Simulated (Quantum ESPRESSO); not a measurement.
# Electric field gradients in K2TeBr6

```yaml
crystal:
  lattice:
    - [7.45601, 0.00000, 0.00000]
    - [0.00000, 7.45601, 0.00000]
    - [0.00000, 0.00000, 11.14077]
  atoms:
    - { symbol: K, position: [0.00000, 0.50000, 0.25000] }
    - { symbol: K, position: [0.00000, 0.50000, 0.75000] }
    - { symbol: K, position: [0.50000, 0.00000, 0.25000] }
    - { symbol: K, position: [0.50000, 0.00000, 0.75000] }
    - { symbol: Te, position: [0.50000, 0.50000, 0.50000] }
    - { symbol: Te, position: [0.00000, 0.00000, 0.00000] }
    - { symbol: Br, position: [0.19289, 0.30413, 0.50000] }
    - { symbol: Br, position: [0.80711, 0.69587, 0.50000] }
    - { symbol: Br, position: [0.69587, 0.19289, 0.50000] }
    - { symbol: Br, position: [0.30413, 0.80711, 0.50000] }
    - { symbol: Br, position: [0.69289, 0.19587, 0.00000] }
    - { symbol: Br, position: [0.30711, 0.80413, 0.00000] }
    - { symbol: Br, position: [0.19587, 0.30711, 0.00000] }
    - { symbol: Br, position: [0.80413, 0.69289, 0.00000] }
    - { symbol: Br, position: [0.00000, 0.00000, 0.24458] }
    - { symbol: Br, position: [0.00000, 0.00000, 0.75542] }
    - { symbol: Br, position: [0.50000, 0.50000, 0.25542] }
    - { symbol: Br, position: [0.50000, 0.50000, 0.74458] }
```
The cell comes from the Materials Project (a computed structure). It is K2TeBr6 in P4/mnc; whether this form has been observed was not checked. Stability against distortions was not tested. Forces on the atoms reach 0.12 eV/Å at this level.

Computed: field gradients by the PAW reconstruction of the field gradient on a scalar-relativistic PBE ground state (a modified build of Quantum ESPRESSO, JTH datasets), 20 Ha, k-mesh 3×3×2 through Γ.

```json
[
 {"site": "K (atoms 1, 2, 3, 4)", "site symmetry": "222", "Vzz (10²¹ V/m²)": "1.07", "η_Q": "0.51", "∣C_Q∣ (MHz)": "1.51 (³⁹K)"},
 {"site": "Te (atoms 5, 6)", "site symmetry": "4/m", "Vzz (10²¹ V/m²)": "1.54", "η_Q": "0.00", "∣C_Q∣ (MHz)": "–"},
 {"site": "Br1 (atoms 7, 8, 9, 10, 11, 12, …)", "site symmetry": "m", "Vzz (10²¹ V/m²)": "36.30", "η_Q": "0.09", "∣C_Q∣ (MHz)": "275 (⁷⁹Br)"},
 {"site": "Br2 (atoms 15, 16, 17, 18)", "site symmetry": "4", "Vzz (10²¹ V/m²)": "35.14", "η_Q": "0.00", "∣C_Q∣ (MHz)": "266 (⁷⁹Br)"}
]
```

Quadrupole moments taken as inputs (sizes, barn, from the tables of PySCF and pymatgen): ³⁹K 0.0585, ⁷⁹Br 0.313.

Principal values are ordered |Vxx| ≤ |Vyy| ≤ |Vzz|, η = (Vxx − Vyy)/Vzz, and C_Q = eQVzz/h is given by its size. Cores are frozen. Against all-electron runs on small test molecules, this scheme's |Vzz| missed by +10 % on K, −5 % on Br. Te had no test against all-electron runs. Spin–orbit coupling is left out, a limit on Te.
